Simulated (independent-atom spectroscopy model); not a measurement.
# Microprobe k-ratios of LaHO₂

Material: LaHO₂, density 5.341 g/cm³ (from a DFT-relaxed cell). Simulated microprobe data: single-scattering Monte Carlo (8000 tracks, Dirac elastic cross sections, Joy-Luo stopping), k-ratios against notional pure-element standards, absorption on the way out, no fluorescence or Coster-Kronig feeding. H to Be give no line. Absorption of lines under 1 keV comes from tables that are poor there, so their k-ratios are uncertain by tens of per cent; lines near an edge of the matrix are ill-defined too.

Beam 25 keV at normal incidence, take-off angle 40°.

```csv
line,mass share (%),k-ratio,k / mass fraction,escaping fraction,mean depth (nm)
La Lα,80.8,0.750,0.93,0.87,690
O Kα,18.6,0.107,0.57,0.19,820
```

Run: 1.2 s of CPU time on 1 thread of Intel(R) Xeon(R) Processor @ 2.60GHz (shared host), peak memory 0.87 GiB. The time includes the standards where they had not yet been cached.
